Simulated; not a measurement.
InP (wurtzite, P6_3mc) at seven volumes, plane-wave PAW PBEsol, shape and atoms relaxed at each. One row is withheld.

```json
[
 {"V (Å³/atom)": "23.091", "P (GPa)": "7.80", "gap on the k-mesh (eV)": "1.14"},
 {"V (Å³/atom)": "23.852", "P (GPa)": "4.75", "gap on the k-mesh (eV)": "0.97"},
 {"V (Å³/atom)": "24.613", "P (GPa)": "2.18", "gap on the k-mesh (eV)": "0.81"},
 {"V (Å³/atom)": "25.374", "P (GPa)": "0.00", "gap on the k-mesh (eV)": "0.64"},
 {"V (Å³/atom)": "26.135", "P (GPa)": "-1.84", "gap on the k-mesh (eV)": "0.47"},
 {"V (Å³/atom)": "26.897", "P (GPa)": "?", "gap on the k-mesh (eV)": "?"},
 {"V (Å³/atom)": "27.658", "P (GPa)": "-4.69", "gap on the k-mesh (eV)": "0.17"}
]
```

Problem. Fit the shown pressures and predict the withheld one.

Solution. P = (3/2)B₀(x^(7/2) − x^(5/2))[1 + (3/4)(B′ − 4)(x − 1)] with x = (V₀/V)^(2/3). Least squares on the six rows gives V₀ = 25.375 Å³/atom, B₀ = 66.5 GPa, B′ = 4.63. At V = 26.897, x = 0.9619 and P = -3.39 GPa. The run itself gave -3.39 GPa.

Problem. Do the same for the gap.

Solution. A parabola in y = ln(V/V₀) gives E_g = 0.64 + (-5.4)y + (-1)y² eV; at y = 0.0583 that is 0.32 eV. The run gave 0.32 eV.

The first step of the workflow began from a Materials Project structure, measured or hypothetical; the Crystallography Open Database copy checked does not list it. It is not the phase usual at ambient conditions (space group No. 216). The cell was relaxed with PBEsol under the symmetry of its start; whether a distortion lowers the energy is not shown. Scalar-relativistic: spin–orbit coupling is off unless named, which matters more the heavier the elements.

Potentials: the later of the program's two PAW sets.
